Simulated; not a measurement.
Here is the system:

Na2S:
```
Na2S
1.0
    0.00000     3.28391     3.28391
    3.28391     0.00000     3.28391
    3.28391     3.28391     0.00000
Na S
2 1
Cartesian
  1.64196   1.64196   1.64196
  4.92587   4.92587   4.92587
  0.00000   0.00000   0.00000
```

This is the PBE-relaxed structure.

All from PBE in a plane-wave PAW code, unless another level is named. Estimate the formation energy from the elements (no fitted shifts).

-1.08 eV/atom.

Next, the band gap?

2.45 eV (direct).

Next, the valence-band maximum?

at Γ.

Space group Fm-3m (anti-fluorite). The PBE relaxation kept the symmetry of its start. The references are the lowest solids computed at this level, not always the standard phases.

Potentials: the later of the program's two PAW sets.
